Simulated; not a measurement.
BaO2:
```xyz
3
Lattice="-1.8868 1.8868 3.3773 1.8868 -1.8868 3.3773 1.8868 1.8868 -3.3773" Properties=species:S:1:pos:R:3 pbc="T T T"
Ba     0.0000     0.0000     0.0000
O      0.0000     0.0000     2.6427
O      0.0000     0.0000     4.1119
```

Relaxed with PBEsol. Special points in fractions of this cell's reciprocal vectors: Γ (0.000, 0.000, 0.000); X (0.000, 0.000, 0.500); P (0.250, 0.250, 0.250); N (0.000, 0.500, 0.000); M (0.500, 0.500, -0.500); S (0.328, 0.672, -0.328); S0 (-0.328, 0.328, 0.328); R (-0.156, 0.156, 0.500); G (0.500, 0.500, -0.156).

Question: List the band energies nearest the valence-band maximum at these points for plane-wave PAW PBEsol.

Answer: In eV from the valence-band maximum; about four levels below and three above (degenerate sets whole), none deeper than 8.9 eV; points with the same levels are listed once.

```csv
k,below,above
Γ,-3.62 -3.62 -1.21 -1.21,3.26 4.69 5.27
X,-3.21 -3.18 -2.38 -0.26,4.94 6.44 6.70
P,-3.28 -3.28 -1.27 -1.27,3.62 6.51 6.51
N,-4.90 -4.77 -0.50 -0.40,3.20 5.01 6.09
M,-3.57 -3.57 0.00 0.00,2.06 4.43 6.01
S,-4.56 -4.46 -0.31 -0.22,4.45 4.59 5.63
R,-4.12 -3.31 -1.64 -0.20,4.81 6.03 6.55
```

Space group I4/mmm (MoSi2 or CaC2 type). The workflow started from a Materials Project entry (that database holds measured and hypothetical structures alike); the Crystallography Open Database files this formula in space group No. 139, but the cells were not matched. Whether it is the stable phase at ambient conditions was not checked. The PBEsol relaxation kept the symmetry of its start; whether a distortion lowers the energy is not shown. Scalar-relativistic: spin–orbit coupling is off unless named, which matters more the heavier the elements.

Potentials: the later of the program's two PAW sets.
